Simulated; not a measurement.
Co₂C:
```xyz
3
Lattice="2.7421 0.0000 0.0000 -1.3710 2.3747 0.0000 0.0000 0.0000 4.1276" Properties=species:S:1:pos:R:3 pbc="T T T"
C      0.0000     0.0000     0.0000
Co     0.0000     1.5831     1.0042
Co     1.3710     0.7916     3.1234
```

Relaxed with PBEsol. Special points in fractions of this cell's reciprocal vectors: Γ (0.000, 0.000, 0.000); M (0.500, 0.000, 0.000); K (0.333, 0.333, 0.000); A (0.000, 0.000, 0.500); L (0.500, 0.000, 0.500); H (0.333, 0.333, 0.500).

Problem. List the band energies nearest the Fermi level at these points for DFT-PBEsol with PAW potentials.

Solution. In eV from the Fermi level; about four levels below and three above (degenerate sets whole), none deeper than 8.9 eV; … stands for higher levels left out; points with the same levels are listed once.

| k | below | above |
|---|---|---|
| Γ | -1.68 -1.68 -1.66 -0.63 -0.63 | 1.61 … |
| M | -1.80 -0.62 -0.45 -0.02 | 0.33 0.38 1.52 |
| K | -2.81 -2.81 -0.35 -0.35 -0.26 | 0.40 0.40 1.04 |
| A | -0.98 -0.98 -0.48 -0.48 | 4.24 … |
| L | -1.24 -0.53 -0.43 -0.27 | 0.04 1.15 3.99 |
| H | -2.13 -1.40 -0.78 -0.78 | 0.87 0.87 1.99 |

Space group P-3m1. A made-up cell: these elements were put on the sites of a structure type; neither database checked (COD, Materials Project) lists it. COD files the formula under space group No. 58. Its standing as an ambient phase is unchecked. The cell was relaxed with PBEsol under the symmetry of its start; its stability against distortions is not shown here. The workflow began spin-polarised and lost its moments.

Potentials: the earlier of the program's two PAW sets. The files were generated under PBE; for other functionals the program regenerates the frozen cores, and for LDA and PBEsol the local potential too.
